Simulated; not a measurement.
**Zr₂Fe: which magnetic state is lowest?**

The calculation used DFT PBE, scalar-relativistic, plane waves, PAW.

```cif
data_structure
_symmetry_space_group_name_H-M 'P 1'
_symmetry_Int_Tables_number 1
_cell_length_a 5.3116
_cell_length_b 5.3116
_cell_length_c 5.3116
_cell_angle_alpha 106.110
_cell_angle_beta 106.110
_cell_angle_gamma 116.425
_cell_volume 114.07
loop_
_atom_site_label
_atom_site_type_symbol
_atom_site_fract_x
_atom_site_fract_y
_atom_site_fract_z
_atom_site_occupancy
Zr1 Zr 0.67280 0.17280 0.84560 1
Zr2 Zr 0.17280 0.32720 0.50000 1
Zr3 Zr 0.32720 0.82720 0.15440 1
Zr4 Zr 0.82720 0.67280 0.50000 1
Fe1 Fe 0.25000 0.25000 0.00000 1
Fe2 Fe 0.75000 0.75000 0.00000 1
```

The plane-wave cutoff is 420 eV and the Γ-centred k-mesh is 8×8×8. The occupation rule is Gaussian smearing, 0.1 eV, the list of starting moments (μB, in atom order) is 0 0 0 0 5 5 and the check for lower electronic states after the SCF is off.

All runs keep this geometry, which isn't relaxed for the lowest state (largest force there 0.400 eV/Å, pressure -3.0 GPa) and needn't be a stable compound; relaxing each order can shift differences of a few meV. Signs run over the atoms with starting moments. Site moments are spin moments in atom-centred spheres that scale with the neighbour distance. The states are those that the runs reached from these starts; a lower one can exist.

Task: Starts tried: no spin; large parallel starting moments; antiferromagnetic in the cell, signs +-. Which state comes out lowest, and what are the moments?

Result: The lowest state is ferromagnetic, reached from the start “large parallel starting moments”, with site moments (μB) Fe +0.35 (×2). The next state lies only 0.34 meV/atom higher, which mesh, smearing and relaxation can turn, so the order isn't settled.

```tsv
start	ends	energy above lowest (meV/atom)	site moments (μB)	gap on mesh (eV)	P (GPa)
no spin	non-magnetic	0.34	none over 0.05	metal	-3.1
large parallel starting moments	ferromagnetic	0.00	Fe +0.35 (×2)	metal	-3.0
antiferromagnetic in the cell, signs +-	non-magnetic	0.34	none over 0.05	metal	-3.1
```

Cost: 3 runs of about 6 core-minutes in all, on Arm Neoverse V2 (shared hosts).